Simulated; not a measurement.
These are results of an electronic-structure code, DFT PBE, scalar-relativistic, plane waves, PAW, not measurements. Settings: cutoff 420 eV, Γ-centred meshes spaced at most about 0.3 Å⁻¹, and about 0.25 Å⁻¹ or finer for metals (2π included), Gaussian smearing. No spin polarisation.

All energies are static (0 K, no zero-point motion).

**Question.** Which of these relaxed structures of Cu2S3 is the lowest in energy?
A.

```
CELL_PARAMETERS angstrom
5.62487 0.00000 0.00000
0.00000 5.62487 0.00000
0.00000 0.00000 5.62487
ATOMIC_POSITIONS crystal
Cu 0.25000 0.25000 0.25000
Cu 0.25000 0.75000 0.75000
Cu 0.75000 0.75000 0.25000
Cu 0.75000 0.25000 0.75000
S 0.00000 0.50000 0.50000
S 0.00000 0.50000 0.00000
S 0.50000 0.00000 0.50000
S 0.00000 0.00000 0.50000
S 0.50000 0.00000 0.00000
S 0.50000 0.50000 0.00000
```

B.

```
CELL_PARAMETERS angstrom
4.54126 0.00000 0.00000
0.00000 4.54126 0.00000
0.00000 0.00000 4.54126
ATOMIC_POSITIONS crystal
Cu 0.00000 0.00000 0.00000
Cu 0.50000 0.50000 0.50000
S 0.00000 0.50000 0.50000
S 0.50000 0.00000 0.50000
S 0.50000 0.50000 0.00000
```

C.

```
CELL_PARAMETERS angstrom
1.80550 1.04241 7.19964
-1.80550 1.04241 7.19964
0.00000 -2.08482 7.19964
ATOMIC_POSITIONS crystal
Cu 0.73254 0.73254 0.73254
Cu 0.26746 0.26746 0.26746
S 0.45242 0.45242 0.45242
S 0.54758 0.54758 0.54758
S 0.00000 0.00000 0.00000
```

**Answer.** C. The next of these, A, lies 242 meV/atom higher. Forms: C R-3m; A Pn-3m; B Pm-3m. Counting S atoms around Cu (those within 1.25 times the shortest such distance or 1.15 times the sum of covalent radii; the shortest distance is added where it exceeds 1.18 times the sum of covalent radii; a slash parts the counts of unlike sites): C has Cu 6; A has Cu 6; B has Cu 6/12 from 3.2 Å. C holds S–S pairs (shortest 2.06 Å) (bonds between like non-metal atoms; other contacts aren't counted). All come from invented guesses.

No Hubbard U is applied to the 3d shell of Cu. Cells relaxed within their symmetry can be saddle points. Some structure types and database cells were kept out of the candidates from the start, so a known form may be missing.
